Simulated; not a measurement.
Calculated with an electronic-structure code: LaInO, settings compared

input.yaml:

```yaml
crystal:
  lattice:
    - [4.10825, 0.0, 0.0]
    - [0.0, 4.10825, 0.0]
    - [0.0, 0.0, 7.3018]
  atoms:
    - { symbol: O, position: [0.0, 0.0, 0.0] }
    - { symbol: O, position: [0.5, 0.5, 0.0] }
    - { symbol: La, position: [0.5, 0.0, 0.1622] }
    - { symbol: La, position: [0.0, 0.5, 0.8378] }
    - { symbol: In, position: [0.5, 0.0, 0.6349] }
    - { symbol: In, position: [0.0, 0.5, 0.3651] }
  symmetry: { tolerance: 0.0003 }
kpoints:
  mp_grid: { grid: [5, 5, 3], shift: [0, 0, 0] }
magnetization:
  spin_polarized: false
scf:
  occupations: { method: fermi_dirac }
hamiltonian:
  pseudopotentials: { kind: paw }
  xc: pbe
basis:
  ecutwfc: 420
output:
  forces: true
  stress: true
  eigenvalues: true
```

The command:

```bash
dft run input.yaml --threads 1 --pin off --max-ram 2560MiB --backend cpu --events-out ev --progress --plain --runs-dir out
```

Origin of the cell: a known structure type with other elements, at an estimated volume, so it need not be a known compound.

The smearing width isn't typed, so it takes its default of 0.1 eV.

Output of this run (shortened):

```
SCF iter   1: F=—  HF=-24836.622113 eV  Δρ=3.81e-3  dr2=4.99e-2
SCF iter   2: F=—  HF=-24836.619061 eV  Δρ=2.07e-3  dr2=2.08e-2
SCF iter   3: F=—  HF=-24836.617245 eV  Δρ=1.53e-3  dr2=9.47e-3
SCF iter   4: F=—  HF=-24836.615604 eV  Δρ=5.75e-4  dr2=8.72e-4
SCF iter   5: F=—  HF=-24836.615432 eV  Δρ=1.59e-4  dr2=5.83e-5
SCF iter   6: F=—  HF=-24836.615360 eV  Δρ=4.94e-5  dr2=3.86e-6
SCF iter   7: F=—  HF=-24836.615361 eV  Δρ=1.20e-5  dr2=2.07e-7
SCF iter   8: F=-24836.615361 eV  HF=-24836.615361 eV  Δρ=3.32e-6  dr2=1.40e-8
SCF 1 converged in 8 iterations: F = -24836.615361 eV  dr2 = 1.40e-8
SCF converged after 8 iterations
Free energy (F): -24836.615361 eV
Harris-Foulkes:  -24836.615361 eV  (|F-HF|=1.60e-9)
Internal energy: -24836.541199 eV  (E = F + TS)
E sigma→0 (E₀):  -24836.578280 eV
Entropy (-TS):   -0.074161 eV (-12.360 meV/atom)
Fermi energy:    12.234790 eV
--- Per-component energies (eV) ---
  E_band       = -32.165564
  E_kinetic    = 1228.090716
  E_local      = -3434.268919  (includes V_loc(G=0)·N_el)
  E_nonlocal   = 1020.917976
  E_hartree    = 1319.845320
  E_xc         = -863.891620
  E_vxc        = -690.864046  (∫ρ·V_xc dr)
  E_paw        = -19453.306026  (= ΣΔE_a)
  E_vpaw       = -795.735681  (= ΣTr[D̂ρ^β])
  E_aug_tail   = 0.004919  (compensation charges beyond the density's cutoff)
  E_ewald      = -4653.933566
  E_smearing   = -0.074161  (= −TS)
  Σ components = -24836.615361   (vs F -24836.615361, Δ=0.00e0)
--- Forces (eV/Å), atoms counted from 1 ---
  atom   1  O      0.000000     0.000000    -0.000000
  atom   2  O     -0.000000     0.000000     0.000000
  atom   3  La     0.000000     0.000000    -1.242983
  atom   4  La    -0.000000     0.000000     1.242983
  atom   5  In     0.000000     0.000000    -1.703466
  atom   6  In    -0.000000     0.000000     1.703466
  max |Σ_I F_I| component: 0.00e0 eV/Å
--- Stress (GPa, compression-positive) ---
        8.645973       0.000000       0.000000
        0.000000       8.645973       0.000000
        0.000000       0.000000      11.042346
  P = ⅓ Tr σ = 9.4448 GPa (94.448 kbar)
```

The same input was run again with these changes:

1. `magnetization` { spin_polarized: false } → { spin_polarized: true } (starts: small); `scf.algorithm` default → direct_min; typed moments: O1 0.2, O2 0.2, La3 0.2, La4 0.2, In5 0.2, In6 0.2
2. `hamiltonian.hubbard` default → { sites: [{ species: La, l: f, u_eff: 6.0 }], double_counting: amf }
3. `scf.n_extra_bands` default → 32
4. `hamiltonian.xc` pbe → b3-lyp; `scf.max_iter` default → 50

```tsv
run	end	SCF iterations	P (GPa)	max force component (eV/Å)	moment (μB)	ΔE(σ→0) (meV/atom)
base	converged	8	9.44	1.703	–	0
1	converged	13	9.44	1.703	0.00	0.00
2	converged	10	9.44	1.701	–	–
3	converged	8	9.44	1.703	–	0.00
4	input refused	0	–	–	–	–
```

Energies are compared only where functional, datasets, charge and starting cell are the same.

Caveats of the base run: no spin, though holes on the anions or broken bonds may carry moments; no spin-orbit coupling, though heavy elements are present; the k mesh is coarse if the cell is a metal.

Run 1: a starting moment was lost.

The base run ran for 2.9 s of wall time on 1 CPU thread(s) of a shared host, from the program's own first density.
